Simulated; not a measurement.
According to PBE (plane waves, PAW), Si in the cubic phase (Fd-3m; Si on 8a, Si on 32e, Si on 96g) relaxes to a = 14.744 Å. Si on 8a has 4 nearest neighbours from 2.82 Å (tetrahedral).

It is gapped at this level: 0.54 eV (indirect). The valence maximum lies at Γ and the conduction minimum at L (4 equivalent valleys). Electrons at the band edge weigh 0.30, 0.54, 0.54 mₑ (principal values).

An equation-of-state fit gives a bulk modulus of 61.3 GPa.

The first step of the workflow began from a Materials Project structure, measured or hypothetical. Its sites differ from those of the usual phase in this space group: another stacking or structure type. The cell was relaxed with PBE under the symmetry of its start; whether a distortion lowers the energy is not shown.

Potentials: the earlier of the program's two PAW sets.
